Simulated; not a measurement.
# ¹¹⁹Sn Mössbauer parameters in GaN with Sn replacing Ga

Cell: a supercell of GaN (wurtzite type, P6_3mc) built from a COD entry (the entry's cell lengths or inner coordinates differ somewhat from later room-temperature determinations), with all atoms left at the host's positions.

Space group P3m1 (No. 156); a = 6.3600, c = 10.3320 Å, γ = 120.00°.

| site | Wyckoff | site symmetry | x | y | z |
| --- | --- | --- | --- | --- | --- |
| Sn | 1a | 3m. | 0.0000 | 0.0000 | 0.0000 |
| Ga2 | 1a | 3m. | 0.0000 | 0.0000 | 0.5000 |
| Ga3 | 3d | .m. | 0.0000 | 0.5000 | 0.0000 |
| Ga4 | 3d | .m. | 0.0000 | 0.5000 | 0.5000 |
| Ga9 | 3d | .m. | 0.1667 | 0.8333 | 0.2500 |
| Ga10 | 3d | .m. | 0.1667 | 0.8333 | 0.7500 |
| Ga15 | 1c | 3m. | 0.6667 | 0.3333 | 0.2500 |
| Ga16 | 1c | 3m. | 0.6667 | 0.3333 | 0.7500 |
| N17 | 1a | 3m. | 0.0000 | 0.0000 | 0.1875 |
| N18 | 1a | 3m. | 0.0000 | 0.0000 | 0.6875 |
| N19 | 3d | .m. | 0.0000 | 0.5000 | 0.1875 |
| N20 | 3d | .m. | 0.0000 | 0.5000 | 0.6875 |
| N25 | 3d | .m. | 0.1667 | 0.8333 | 0.4375 |
| N26 | 3d | .m. | 0.1667 | 0.8333 | 0.9375 |
| N31 | 1c | 3m. | 0.6667 | 0.3333 | 0.4375 |
| N32 | 1c | 3m. | 0.6667 | 0.3333 | 0.9375 |

One atom of each set is listed.

Method: Kohn–Sham DFT, PBE, plane waves and PAW, scalar-relativistic, 420 eV cutoff, Γ-centred 4×4×2 k-points, Fermi–Dirac smearing 0.01 eV, cell charge -1.

Isomer shifts (against SnO₂) follow from the electron density at the nucleus, δ = α(ρ − ρ₀), with α = 0.099 mm s⁻¹ a₀³ and ρ₀ = 183191.44 a₀⁻³ from a line fitted to 8 measured compounds at this level of theory (rms miss 0.12 mm/s). ΔE_Q = ½eQV_zz(1 + η²/3)^½ with Q = -0.132 b for the 23.9 keV state.

Q: Where do the absorption lines lie?

A: Sn (1 atom a cell): δ = 1.00, |ΔE_Q| = 0.11 mm/s, a doublet too narrow to resolve, seen as one line at 1.00 mm/s.

The run isn't spin-polarised, and a state with spin may lie lower. The defect repeats with the cell of 32 atoms, so it feels its images: sites between two images don't show the values beside a lone defect, and zeros or small values of η there can come from the images' arrangement. A uniform background compensates the cell's charge. The defect cell has no gap above 0.1 eV on its mesh, so the values can hang on the smearing and the k-mesh. Without spin–orbit coupling (the program notes it for Sn) the gradients can shift by some per cent, and by up to a factor of two, as the program warns. The cell keeps the host's lattice, where the PBE pressure is 15 GPa (in a charged cell this depends on the convention for the mean potential). The neighbours have not yet relaxed around the defect (largest force 3.0 eV/Å), so a real crystal will differ.

The run behind this (32 atoms in its input) took 76 s (wall time) on one thread of Arm Neoverse V2, with a peak memory of 0.91 GiB. Command: `dft run input.yaml --threads 1 --pin off --max-ram 3072MiB --backend cpu --events-out ev --progress --plain --runs-dir out`. The machine was shared, and the program was a development build.
